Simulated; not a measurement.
One crystal and one scan (energy against volume) at two levels, PBEsol (plane waves to 420 eV, PAW, scalar-relativistic) and r2SCAN (plane waves to 500 eV, PAW, scalar-relativistic), each from its own relaxed cell and on its own set of volumes.

The crystal is CsSnBr3 (cubic perovskite); the cell is scaled evenly about its relaxed volume V₀.

E stands for the smeared free energy. CsSnBr3 was placed on the cubic-perovskite prototype, the phase it is known to take near and above room temperature. CsSnBr3 was relaxed with its symmetry unable to fall.

```tsv
quantity	run 1	run 2
Lattice constant a (Å)	5.764	5.828
Band gap of the relaxed cell, no spin-orbit coupling (eV)	0.22	0.64
```

### Question
Which run is which level?

### Answer
Run 1 is PBEsol, run 2 is r2SCAN. PBEsol gives the lower value for: lattice constant a; band gap of the relaxed cell, no spin-orbit coupling. Neither level is exact: the differences show how much the result hangs on the functional.

(Under strain, the slope of the energy per volume gives the stress and its curvature an elastic modulus.)
